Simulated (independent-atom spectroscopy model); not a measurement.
Data sheet for MgF₂ from an independent-atom model

Density 3.15 g/cm³ (nominal value); formula mass 62.3 g/mol; mass fractions Mg 39.0 %, F 61.0 %.

**Core-loss edges.** Calculated core-loss signals from Born partial cross sections, each subshell integrated from its own tabulated edge; fine structure, white lines and giant resonances are missing. Listed are K, p, d and f edges from 35 to 3200 eV; where a pair is split by more than 0.35 of the window only the lower edge is given, and overlap of windows is ignored.

Conditions: 300 keV beam, collection semi-angle 10 mrad, window 50 eV.

| edge (eV) | assignment | relative intensity | cross section (b) |
| --- | --- | --- | --- |
| 49 | Mg L2,3 | 100.0 | 112000 |
| 685 | F K | 0.73 | 411 |
| 1303 | Mg K | 0.076 | 85.2 |

**Electron mean free paths.** Computed with TPP-2M (inelastic) and free-atom Dirac partial waves (elastic, transport); the effective attenuation length for overlayers is L = λ(1 − 0.738 ω) with albedo ω = λ/(λ + λ_tr). The TPP-2M gap parameter is 10.8 eV. Both formulas are extrapolated above 2 keV.

TPP-2M valence count per formula unit: 16; free-electron plasmon energy 25.9 eV.

```
energy (eV)  inelastic λ (nm)  elastic (nm)  transport (nm)  albedo  attenuation length (nm)
        200              1.04         0.538            1.35   0.435                    0.708
        282              1.25         0.668            2.10   0.372                    0.904
        500              1.79         0.971            4.62   0.279                     1.42
        700              2.27          1.22            7.56   0.231                     1.88
       1200              3.40          1.81            17.4   0.163                     2.99
       8000              16.0          9.08             437   0.035                     15.6
       8620              17.1          9.72             499   0.033                     16.7
      10000              19.4          11.1             649   0.029                     19.0
```

**Photoelectron survey.** Simulated survey. Each area is atoms × Dirac-Hartree-Slater cross section × dipole angular factor (unpolarised light) × TPP-2M mean free path, with flat transmission and tabulated elemental binding energies, so there are no chemical shifts. The TPP-2M gap parameter is 10.8 eV. Listed are full shells bound by more than 14 eV, with kinetic energy above 150 eV and area above 1 % of the strongest (a doublet is listed only if both partners pass the cuts on binding and kinetic energy, and then whole if its stronger partner passes 1 %); Auger lines and the 2s levels of N, O and F are left out, and shallow levels are bands in real solids.

Conditions: photon energy 1253.6 eV, 45° between source and analyser.

| binding energy (eV) | assignment | relative intensity |
| --- | --- | --- |
| 49.3 | Mg 2p | 8.6 |
| 88.6 | Mg 2s | 10.5 |
| 685.4 | F 1s | 100.0 |

**Electron-excited X-ray lines.** Calculated thin-foil intensities (RBEB ionisation, xraylib yields and rates) for an ideal detector. Only a fixed set of main lines is modelled (Kα, Kβ; from Sc Lℓ, Lη, Lα, Lβ1-4,6,15, Lγ1-3; from Gd Mα and Mβ, which are rough), and Siegbahn partners within 80 eV are merged at their weighted mean. Lines under 0.5 % are left out.

Conditions: 120 keV beam, spectrum up to 40 keV.

Peaks as energy (keV) (assignment, relative intensity): 0.677 (F Kα1,2, 100.0), 1.254 (Mg Kα1,2, 65.3).
